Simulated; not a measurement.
# Fields on a plane of WO2 (rutile)

```
WO2
1.0
    4.92055     0.00000     0.00000
    0.00000     4.92055     0.00000
    0.00000     0.00000     2.65474
W O
2 4
Cartesian
  0.00000   0.00000   0.00000
  2.46027   2.46027   1.32737
  3.83966   3.83966   1.32737
  1.08088   1.08088   1.32737
  3.54116   1.37939   0.00000
  1.37939   3.54116   0.00000
```

The slice is a (010) plane (indices of the conventional cell) through the point (0.220, 0.220, 0.500) (fractional), spanned by u = [001] and v = [100] in vectors of this cell: u (2.65 Å) and v (4.92 Å, at 90° to u). It covers one period; positions are fractions (u, v).

Atoms on it: O at (0.00, 0.00). Other atoms lie within 1 Å of the plane.

Method: LDA (plane waves to 420 eV, PAW, scalar-relativistic). k mesh 10×10×17. These are valence fields of a PAW run, semicore shells included where kept as valence: close to a nucleus they are smooth pseudo fields. Spin-orbit coupling is left out, though W is heavy. The relaxation of WO2 began in P2_1/c and ended in this group. This is the undistorted rutile cell, with one W per period along each chain: it can't hold the pairing of W atoms along the chains found in ambient WO2, which is monoclinic (space group No. 14). WO2 is run without spin polarisation and with no Hubbard U. WO2 was relaxed with its symmetry unable to fall.

| v \ u | 0.00 | 0.13 | 0.27 | 0.40 | 0.53 | 0.67 | 0.80 | 0.93 |
|---|---|---|---|---|---|---|---|---|
| 0.93 | 0.7 | 0.5 | 0.0 | -0.5 | -0.6 | -0.3 | 0.2 | 0.7 |
| 0.86 | 0.1 | -0.1 | -0.3 | -0.5 | -0.5 | -0.4 | -0.2 | 0.0 |
| 0.79 | -0.5 | -0.5 | -0.6 | -0.4 | -0.4 | -0.5 | -0.6 | -0.5 |
| 0.71 | -0.9 | -0.8 | -0.6 | -0.4 | -0.3 | -0.5 | -0.7 | -0.8 |
| 0.64 | -1.0 | -0.8 | -0.4 | 0.0 | 0.0 | -0.2 | -0.6 | -0.9 |
| 0.57 | -0.9 | -0.6 | -0.1 | 0.4 | 0.6 | 0.2 | -0.4 | -0.8 |
| 0.50 | -0.9 | -0.5 | 0.1 | 0.6 | 0.8 | 0.4 | -0.2 | -0.8 |
| 0.43 | -0.8 | -0.6 | -0.1 | 0.4 | 0.5 | 0.2 | -0.3 | -0.8 |
| 0.36 | -0.8 | -0.7 | -0.4 | -0.2 | -0.1 | -0.3 | -0.6 | -0.8 |
| 0.29 | -0.8 | -0.8 | -0.8 | -0.7 | -0.7 | -0.7 | -0.8 | -0.8 |
| 0.21 | -0.5 | -0.6 | -0.8 | -1.0 | -1.0 | -0.9 | -0.7 | -0.5 |
| 0.14 | 0.1 | -0.1 | -0.5 | -0.9 | -1.0 | -0.7 | -0.3 | 0.0 |
| 0.07 | 0.7 | 0.5 | -0.1 | -0.7 | -0.9 | -0.4 | 0.2 | 0.7 |
| 0.00 | 0.9 | 0.7 | 0.1 | -0.5 | -0.7 | -0.3 | 0.4 | 0.8 |

Values: log₁₀ of the valence density in e/Å³. The scale is logarithmic, as a density can span decades between atoms and voids.

```
|xxxxx++++++xxxx|
|xxxxx-=--=-xxxx|
|xxxx::.  .::xxx|
|xxx-:      :-xx|
|*+=-.      .-=+|
|#*+-.      .-+*|
|##*=.      .=*#|
|%#*=:      :=*#|
|%%#+-.    .-+#%|
|%%#*=: xx :=*#%|
|@@%*+xxxxxx+*%@|
|@@%#xxxxxxxx#%@|
|@@%#xxxxxxxx#%@|
|@@%#xxxxxxxx#%@|
|@%%#xxxxxxxx#%%|
|%%##xxxxxxxx##%|
|####*xxxxxx*###|
|***###+xx+###**|
|++*####%%####*+|
|++*##%@@@@%##*+|
|++*#%%@@@@%%#*+|
|++*#%@@@@@@%#*+|
|+++#%@@@@@@%#++|
|xxx*#@@@@@@#*xx|
|xxxx#%@@@@%#xxx|
|xxxxx#@@@@#xxxx|
|xxxxx#%%%%#xxxx|
|xxxxx**##**xxxx|
```
Scale: ten equal steps from 3.00 (start of ' ') to 11.29 (end of '@'), in the order ' .:-=+*#%@'. Values: electrostatic potential energy of an electron, from the cell's mean, in eV. The map has 15 points along u (one character each, u = 0 at the left) and 28 along v (v = 0 in the bottom row). Points within 0.8 Å of a nucleus are blanked (x), as the pseudised field means little there. Values under 3 eV are set to 3. The zero, the cell's mean, hangs on the PAW cores.
